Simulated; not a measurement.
An input:

Input:
```yaml
crystal:
  lattice:
    - [0.0, 2.7868210998, 2.7868210998]
    - [2.7868210998, 0.0, 2.7868210998]
    - [2.7868210998, 2.7868210998, 0.0]
  atoms:
    - { symbol: Ba, position: [0.0, 0.0, 0.0] }
    - { symbol: O, position: [0.5, 0.5, 0.5] }
kpoints:
  mp_grid: { grid: [9, 9, 9] }
  band_path:
    path:
      - [[0.0, 0.0, 0.0], [0.5, 0.0, 0.5], [0.625, 0.25, 0.625]]  # Γ-X-U
      - [[0.375, 0.375, 0.75], [0.0, 0.0, 0.0], [0.5, 0.5, 0.5], [0.5, 0.25, 0.75], [0.5, 0.0, 0.5]]  # K-Γ-L-W-X
      - [VBM, CBM]
    npoints: 18
basis: { xc_grid: 2 }
hamiltonian:
  xc: pbe
  pseudopotentials: { kind: paw }
scf:
  n_extra_bands: 8
  convergence: { dr2_threshold: 0.0000000001 }
  occupations: { method: fixed }
checkpoint: { write: static.run }
output:
  forces: true
  stress: true
  eigenvalues: true
  cutoff_correction: 700 eV
  dos:
    e_range: [-15.0, 12.0]
    de: 0.05
    nscf_kmesh: { grid: [13, 13, 13] }
    projected: { site_lists: { cell: [Ba, O] } }
```

Task: How many symmetry operations and irreducible k-points will the run report?

Result: 48 operations, 35 of 729 k-points.

Task: With a cutoff of 420 eV, how many plane waves at Γ?

Result: 869.

It took roughly 10 core-seconds on shared server cores.

Space group Fm-3m (rock salt). The PBE relaxation kept the symmetry of its start. Spin–orbit coupling is left out wherever it is not named.

Potentials: the later of the program's two PAW sets.

The program is a plane-wave DFT code.
